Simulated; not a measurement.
## Gd3InN in the antiperovskite structure

Level of theory: DFT, r²SCAN, scalar-relativistic, collinear spin; plane waves to 500 eV with PAW datasets, Γ-centred 6×6×6 mesh, 0.05 eV Gaussian smearing. The datasets are the program's generated set soft_2.

```
CELL_PARAMETERS angstrom
4.87394 0.00000 0.00000
0.00000 4.87394 0.00000
0.00000 0.00000 4.87394
ATOMIC_POSITIONS crystal
Gd 0.00000 0.50000 0.50000
Gd 0.50000 0.00000 0.50000
Gd 0.50000 0.50000 0.00000
In 0.00000 0.00000 0.00000
N 0.50000 0.50000 0.50000
```

The start was a prototype's sites filled with these elements; the Crystallography Open Database holds the compound in this structure.

Magnetic state: ferromagnetic, site spin moments Gd 7.01; In -0.19; N -0.16 μB.

The cell has space group Pm-3m (read at 0.01 Å). In it the stress is 0.00, 0.00, 0.00, 0.00, 0.00, 0.00 GPa and the largest force component 0.000 eV/Å. Each change below starts from this cell, without further relaxation. Stress is in GPa, positive in compression, in the order xx, yy, zz, yz, xz, xy; energies are counted from the cell above and are free energies with the smearing's entropy, which match forces and stress in a metal.

**Question.** What happens when atom 1 (Gd) is moved by 0.08 Å along x?

**Answer.** The energy changes by 32.8 meV per cell, and the force on it along the shift is -0.825 eV/Å (−F/u = 10.31 eV/Å²). Stress: 0.32, 0.07, 0.07, 0.00, 0.00, 0.00.
```tsv
atom	Fx (eV/Å)	Fy	Fz
Gd1	-0.825	0.000	0.000
Gd2	0.261	0.000	0.000
Gd3	0.261	0.000	0.000
In4	0.041	0.000	0.000
N5	0.261	0.000	0.000
```
In a harmonic crystal the energy would rise by −½F·u = ½ × 10.31 × 0.08² eV = 33.0 meV, which matches.

**Question.** What stress follows from an engineering strain of -2 % in zz, atoms carried along?

**Answer.** 0.92, 0.92, 3.71, 0.00, 0.00, 0.00 GPa; the energy changes by 26.0 meV per cell.
The change of the stress over the strain gives a clamped-atom stiffness of about 186 GPa for this component, a secant value that lies under the elastic constant in tension and over it in compression, by several per cent for each per cent of strain.
In a harmonic crystal the energy would rise by V(½Cε² − σ₀ε), with σ₀ the stress of the unstrained cell, = 26.8 meV, close to the run's value; the rest has the sign of the anharmonic part, which a secant stiffness overstates.

**Question.** All atoms and the cell are disturbed at random:
```xyz
5
Lattice="4.9129 -0.0730 0.0061 -0.0730 4.8428 -0.0162 0.0061 -0.0162 4.8690" Properties=species:S:1:pos:R:3 pbc="T T T"
Gd   -0.0770    2.3238    2.3952
Gd    2.4340   -0.0467    2.4335
Gd    2.4671    2.3890    0.0402
In    0.0141    0.0325   -0.0356
N     2.4307    2.4318    2.4549
```
Give the energy change, the stress and the forces.

**Answer.** 103.4 meV per cell; stress -0.74, 1.07, 0.35, 0.37, -0.11, 1.60 GPa.
```
atom  Fx (eV/Å)      Fy      Fz
 Gd1      0.524   0.574   0.304
 Gd2     -0.016  -0.050   0.152
 Gd3     -0.348   0.022  -0.511
 In4     -0.042  -0.161   0.117
  N5     -0.118  -0.384  -0.061
```

Without a U the 4f levels of Gd lie too near the Fermi level, so their share of the states there, and what hangs on it, is overstated. No spin–orbit coupling, a notable omission for heavy elements. The run wasn't fully tested for a lower electronic state. Site moments are of spin, integrated over atomic spheres.

Cost: 4 timed runs behind this (inputs of 5 atoms) needed 22 to 96 s of wall time each, on 4 threads of Intel Xeon at 2.6 GHz (Ice Lake). Launch command: `dft run input.yaml --threads 4 --pin off --max-ram 8192MiB --backend cpu --events-out ev --progress --plain --runs-dir out`. The hosts were shared with other jobs. The program was a development build.
